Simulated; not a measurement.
# Computed properties of LiMnO₂

LiMnO$_{2}$:
```xyz
16
Lattice="5.3377 0.0000 0.0000 0.0000 5.6827 0.0000 -2.4684 0.0000 4.7319" Properties=species:S:1:pos:R:3 pbc="T T T"
Li    -1.8513     3.5174     3.5489
Li    -0.6171     2.1652     1.1830
Mn    -1.8513     0.7573     3.5489
Mn    -0.6171     4.9253     1.1830
O      4.0033     3.6501     0.0000
O      1.3344     2.0326     0.0000
O      1.3344     5.1000     0.0000
O      4.0033     0.5826     0.0000
Li     2.0517     3.5174     1.1830
Li     0.8175     2.1652     3.5489
Mn     2.0517     0.7573     1.1830
Mn     0.8175     4.9253     3.5489
O      0.1002     3.6501     2.3659
O      2.7691     2.0326     2.3659
O      2.7691     5.1000     2.3659
O      0.1002     0.5826     2.3659
```
The run is spin-polarised; directions of the spins, atom by atom: 0 0 ↑ ↑ 0 0 0 0 0 0 ↓ ↓ 0 0 0 0.

Space group Pmmn (No. 59); conventional cell a = 2.7669 Å, b = 4.5641 Å, c = 5.6827 Å, α = β = γ = 90.00°.

Method: DFT-PBEsol with PAW potentials. Structure relaxed to zero pressure with the same functional. Other levels are named where they apply.

Cell and energy:

| Item | Value |
|---|---|
| Volume per atom | 8.97 Å³ |
| Density | 4.34 g/cm³ |
| Formation energy from the elements (no fitted shifts) | -1.85 eV/atom |

Electronic structure:

| Quantity | Value |
|---|---|
| Band gap | 1.12 eV (smallest direct gap 1.12 eV) |
| Valence-band maximum | at C2 (k = -0.500, 0.495, 0.000 in fractions of the reciprocal vectors) |
| Conduction-band minimum | on the C2–Y2 line, 56 % of the way from C2 (k = -0.500, 0.219, 0.000 in fractions of the reciprocal vectors) (2 equivalent valleys) |
| Electron effective mass | 0.95, 2.5, 3.1 mₑ (principal values) |

Magnetism:

| Quantity | Value |
|---|---|
| Magnetic order | antiferromagnetic |
| Net moment | 0.00 μB per atom |

Mechanics:

| Property | Value |
|---|---|
| Bulk modulus (Birch–Murnaghan fit) | 98.4 GPa |
| Pressure derivative B′ | 6.1 |

Dielectric response:

| Item | Result |
|---|---|
| Electronic dielectric constant ε∞ (DFPT) | 8.31 (xx), 4.48 (yy), 8.23 (zz) |
| Born charges (a third of the trace) | Li +1.27, Mn +2.94, O -2.11 to -2.10 e |

Charges:

| Property | Result |
|---|---|
| Bader charges | Li +0.89, Mn +1.61, O -1.26 to -1.24 e |

The workflow started from a Materials Project entry (that database holds measured and hypothetical structures alike); the Crystallography Open Database files this formula in space group No. 59, but the cells were not matched. Its standing as an ambient phase is unchecked. The PBEsol relaxation kept the symmetry of its start, as lowered by the spin order; whether a distortion lowers the energy is not shown. Magnetic state: antiferromagnetic, chosen from 5 collinear starts compared on coarse meshes (ties went to the first, and starts can fall back to one state), not a proven ground state. No Hubbard U is applied. Point labels and valley counts follow the cell and symmetry of the run, lower than the named group. The references are the lowest solids computed at this level, not always the standard phases (solids in place of the gases).

Potentials: the later of the program's two PAW sets.
